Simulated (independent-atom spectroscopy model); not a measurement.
# KMgH₉C₂O₁₀: X-ray fluorescence

Material: KMgH₉C₂O₁₀, density 1.936 g/cm³ (from a DFT-relaxed cell). Simulated primary fluorescence of a thick homogeneous sample (Sherman equation, xraylib cascade cross sections); no secondary enhancement or detector response. Only a fixed set of main lines is modelled (Kα, Kβ; from Sc Lℓ, Lη, Lα, Lβ1-4,6,15, Lγ1-3; from Gd Mα and Mβ, which are rough), and Siegbahn partners within 80 eV are merged at their weighted mean. Lines under 1 keV or 0.3 % are left out.

Conditions: 12 keV photons, incidence 45°, take-off 45° from the surface.

```tsv
energy (keV)	assignment	relative intensity	depth (μm)
1.254	Mg Kα1,2	0.34	1.8
3.313	K Kα1,2	100.0	19
3.590	K Kβ1,3	14.3	24
```

The depth is the 1/e sampling depth of each line in this geometry.

Problem. How do the shares of the listed intensity compare with the atomic fractions?

Solution. K: 99.7 % of the intensity, 4.3 % of the atoms; Mg: 0.3 % of the intensity, 4.3 % of the atoms. Excitation, fluorescence yield and absorption in the matrix differ from line to line. No peak is listed for H, C, O (not excited, outside the range or under the cut).
